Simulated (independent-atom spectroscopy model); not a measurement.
Simulated microprobe data: single-scattering Monte Carlo (8000 tracks, Dirac elastic cross sections, Joy-Luo stopping), k-ratios against notional pure-element standards, absorption on the way out, no fluorescence or Coster-Kronig feeding. H to Be give no line.

Q: At 15 keV and take-off angle 52.5° a compound of density 15.041 g/cm³ gives the k-ratios Hg Mα 0.620, Pd Lα 0.310. It holds only these elements. What is its simplest formula?

A: The composition follows by iterating the matrix correction: HgPd, with mass fractions Hg 65.3 %, Pd 34.7 %. The matrix corrections, mass fraction over k-ratio, are Hg 1.05, Pd 1.12; the escaping fractions of the generated X-rays are Hg 0.81, Pd 0.73.

Run: 0.51 s of CPU time on 1 thread of Intel(R) Xeon(R) Processor @ 2.60GHz (shared host), peak memory 0.87 GiB. The time includes the standards where they had not yet been cached.
